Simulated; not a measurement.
A starting guess for InGaSbAs:

```yaml
crystal:
  lattice:
    - [4.29709, 0.00000, 0.00000]
    - [0.00000, 4.29709, 0.00000]
    - [0.00000, 0.00000, 6.07700]
  atoms:
    - { symbol: In, position: [0.00000, 0.00000, 0.00000] }
    - { symbol: As, position: [0.50000, 0.00000, 0.24852] }
    - { symbol: Ga, position: [0.50000, 0.50000, 0.49851] }
    - { symbol: Sb, position: [0.00000, 0.50000, 0.75000] }
```

### Question
What pressure and largest force component does r²SCAN (plane waves, PAW) find here?

### Answer
2.5 GPa and 1.64 eV/Å.

### Question
Cell and atoms are relaxed under the start's symmetry. What changes?

### Answer
The volume grows by 2.3 % and the energy changes by -74 meV/atom; space group Pmm2. Structure at the end of this first relaxation, on a coarse k-mesh:
```yaml
crystal:
  lattice:
    - [4.34151, 0.00000, 0.00000]
    - [0.00000, 4.30029, 0.00000]
    - [0.00000, 0.00000, 6.15048]
  atoms:
    - { symbol: In, position: [0.00000, 0.00000, 0.01775] }
    - { symbol: As, position: [0.50000, 0.00000, 0.26620] }
    - { symbol: Ga, position: [0.50000, 0.50000, 0.48387] }
    - { symbol: Sb, position: [0.00000, 0.50000, 0.72921] }
```

The start of the workflow was typed in or built on a structure type; neither database checked (COD, Materials Project) lists it. Whether it is the stable phase at ambient conditions was not checked. The r²SCAN relaxation kept the symmetry of its start; its stability against distortions is not shown here. Scalar-relativistic: spin–orbit coupling is off unless named, which matters more the heavier the elements.

Potentials: the later of the program's two PAW sets.
